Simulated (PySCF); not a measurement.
A molecule has these computed properties:

| Item | Value |
|---|---|
| orbital gap (r2SCAN/def2-TZVP, PySCF; gas phase, geometry r2SCAN-D4/def2-SVP) | 4.56 eV |
| mean static polarisability (PBE/def2-TZVP, PySCF; gas phase, geometry r2SCAN-D4/def2-SVP) | 77.2 bohr³ |
| dipole moment (PBE/def2-TZVP, PySCF; gas phase, geometry r2SCAN-D4/def2-SVP) | 1.01 D |
| highest occupied level (r2SCAN/def2-TZVP, PySCF; gas phase, geometry r2SCAN-D4/def2-SVP) | -6.84 eV |
| dipole moment (r2SCAN/def2-TZVP, PySCF; gas phase, geometry r2SCAN-D4/def2-SVP) | 1.08 D |
| mean static polarisability (r2SCAN/def2-TZVP, PySCF; gas phase, geometry r2SCAN-D4/def2-SVP) | 75.7 bohr³ |
| highest occupied level (PBE/def2-TZVP, PySCF; gas phase, geometry r2SCAN-D4/def2-SVP) | -6.58 eV |
| orbital gap (PBE/def2-TZVP, PySCF; gas phase, geometry r2SCAN-D4/def2-SVP) | 4.17 eV |

Q: Identify it.
A. Br3Ga (SMILES [Br][Ga]([Br])[Br])
B. C2H6BrNZn (SMILES C[N](C)[Zn][Br])
C. C3HBrClF (SMILES FC(Cl)=C=CBr)
D. C4H8OS (SMILES CC(=O)[C@H](C)S)

A: C, C3HBrClF (SMILES FC(Cl)=C=CBr). The others differ: C4H8OS (SMILES CC(=O)[C@H](C)S) has highest occupied level -5.54 eV (PBE/def2-TZVP, PySCF; gas phase, geometry B3LYP-D3(BJ)/def2-SVP) and orbital gap 3.59 eV (PBE/def2-TZVP, PySCF; gas phase, geometry B3LYP-D3(BJ)/def2-SVP); C2H6BrNZn (SMILES C[N](C)[Zn][Br]) has orbital gap 2.96 eV (PBE/def2-TZVP, PySCF; gas phase, geometry B3LYP-D3(BJ)/def2-SVP) and highest occupied level -4.87 eV (PBE/def2-TZVP, PySCF; gas phase, geometry B3LYP-D3(BJ)/def2-SVP); Br3Ga (SMILES [Br][Ga]([Br])[Br]) has dipole moment 0.00 D (PBE/def2-TZVP, PySCF; gas phase, geometry B3LYP-D3(BJ)/def2-SVP) and dipole moment 0.00 D (r2SCAN/def2-TZVP, PySCF; gas phase, geometry PBE0-D3(BJ)/def2-SVP).
